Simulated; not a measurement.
SnO₂ (rutile), relaxed with PBE (plane waves, PAW): a = b = 4.828 Å, c = 3.238 Å, α = β = γ = 90.00°.

* **gap (eV)**: 0.68
* **ΔH_f (eV/atom)**: -1.60
* **B₀ by P(V) fit (GPa)**: 165
* **electron conductivity mass (mₑ)**: 0.17

Question: The same phase is relaxed and computed with r²SCAN in the same code. What are the cell and these values now?

Answer: a = 4.7599 Å, b = 4.7599 Å, c = 3.2008 Å, α = 90.00°, β = 90.00°, γ = 90.00°.

* **gap (eV)**: 1.77
* **ΔH_f (eV/atom)**: -1.84
* **B₀ by P(V) fit (GPa)**: 201
* **electron conductivity mass (mₑ)**: 0.22

All cells were relaxed under the symmetry of their starts (and spin orders); stability against distortions was not tested throughout. Spin–orbit coupling is left out wherever it is not named.

Potentials: the later of the program's two PAW sets.

The program is a plane-wave DFT code.

Formation energies count from the lowest solids of the elements computed at the same level, not from gases.
